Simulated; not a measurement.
## Cs$_{2}$KYF$_{6}$: reading a single point

```xyz
10
Lattice="0.0000 4.7120 4.7120 4.7120 0.0000 4.7120 4.7120 4.7120 0.0000" Properties=species:S:1:pos:R:3 pbc="T T T"
F     2.1204    4.7120    4.7120
F     4.7120    2.1204    4.7120
F     7.3036    4.7120    4.7120
F     4.7120    7.3036    4.7120
F     4.7120    4.7120    2.1204
F     4.7120    4.7120    7.3036
K     4.7120    4.7120    4.7120
Y     0.0000    0.0000    0.0000
Cs    2.3560    2.3560    2.3560
Cs    7.0680    7.0680    7.0680
```

Single point with PBE, no spin polarisation. Cutoff 420 eV, PAW datasets, 5×5×5 Γ-centred k mesh, fermi-dirac filling (width 0.1 eV).

Task: What do density and ELF say about some of the short contacts?

Result: F–Y at 2.12 Å: least valence density 0.54 e/Å³ and ELF 0.14 there. K–F at 2.59 Å: least valence density 0.14 e/Å³ and ELF 0.04 there, a closed-shell (ionic or weak) contact. Cs–F at 3.34 Å: least valence density 0.05 e/Å³ and ELF 0.02 there, a closed-shell (ionic or weak) contact. Both are smooth PAW fields, read partly inside the augmentation spheres.

Task: Is the cell too large or too small?

Result: The pressure is 3.6 GPa (compression positive), so with the atoms held at these fractions the cell would first expand; the forces are large, so a full relaxation may end otherwise.

Task: Is there a gap, and of what kind?

Result: The gap is 6.76 eV, direct at the points sampled.

Task: What is the formation energy?

Result: -3.32 eV an atom against the elements' usual phases (free molecules for gases, crystals otherwise, with no correction for O₂ or N₂), so it is bound against them; other compounds may still compete. Relaxing would lower it.

Task: Give the Bader charges.

Result: Bader charges in e: Cs +0.91, K +0.88, Y +2.29, F -0.83. In the mean Y gives up most and F takes most.

Origin: a database entry at a rescaled volume.

The run behind this (10 atoms in its input) took 75 s of wall time on one thread (processor not recorded). The program was a development build.
